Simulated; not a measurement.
CoPdO2 (R-3m), relaxed with PBE (plane waves, PAW): a = 2.862 Å, b = 2.862 Å, c = 17.839 Å, α = 90.00°, β = 90.00°, γ = 120.00°.

```
Quantity              Result
--------------------  ------
ΔH_f (eV/atom)         -0.83
B₀ by P(V) fit (GPa)     196
```

**Question.** The same phase is relaxed and computed with r²SCAN in the same code. What are the cell and these values now?

**Answer.** a = 2.8255 Å, b = 2.8255 Å, c = 17.7621 Å, α = 90.00°, β = 90.00°, γ = 120.00°.

* **ΔH_f (eV/atom)**: -1.05
* **B₀ by P(V) fit (GPa)**: 221

Began spin-polarised and lost the moments: CoPdO2, R-3m (Co on 3b, Pd on 3a, O on 6c) with PBE; CoPdO2, R-3m (Co on 3b, Pd on 3a, O on 6c) with r²SCAN. All cells were relaxed under the symmetry of their starts (and spin orders); stability against distortions was not tested throughout. No Hubbard U is applied. Spin–orbit coupling is left out wherever it is not named.

Potentials: the earlier of the program's two PAW sets. The files were generated under PBE; for other functionals the program regenerates the frozen cores, and for LDA and PBEsol the local potential too.

The program is a plane-wave DFT code.

Formation energies count from the lowest solids of the elements computed at the same level, not from gases.
